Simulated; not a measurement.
CsCaF₃ (cubic perovskite, Pm-3m) at seven volumes, the unnamed program at the r²SCAN level (PAW), scaled uniformly. One row is withheld.

| V (Å³/atom) | P (GPa) | gap on the k-mesh (eV) |
|---|---|---|
| 16.776 | 6.47 | 8.69 |
| 17.329 | ? | ? |
| 17.882 | 1.79 | 8.26 |
| 18.435 | -0.01 | 8.05 |
| 18.988 | -1.52 | 7.84 |
| 19.542 | -2.79 | 7.65 |
| 20.095 | -3.86 | 7.47 |

Question: Fit the shown pressures and predict the withheld one.

Answer: P = (3/2)B₀(x^(7/2) − x^(5/2))[1 + (3/4)(B′ − 4)(x − 1)] with x = (V₀/V)^(2/3). Least squares on the six rows gives V₀ = 18.432 Å³/atom, B₀ = 54.9 GPa, B′ = 4.77. At V = 17.329, x = 1.0420 and P = 3.93 GPa. The run itself gave 3.92 GPa.

Question: Do the same for the gap.

Answer: A parabola in y = ln(V/V₀) gives E_g = 8.05 + (-6.8)y + (1)y² eV; at y = -0.0617 that is 8.47 eV. The run gave 8.47 eV.

The workflow started from a Materials Project entry (that database holds measured and hypothetical structures alike); the Crystallography Open Database copy checked does not list it. Its standing as an ambient phase is unchecked. Symmetry was held in the r²SCAN relaxation; whether a distortion lowers the energy is not shown. Spin–orbit coupling is left out wherever it is not named.

Potentials: the later of the program's two PAW sets.
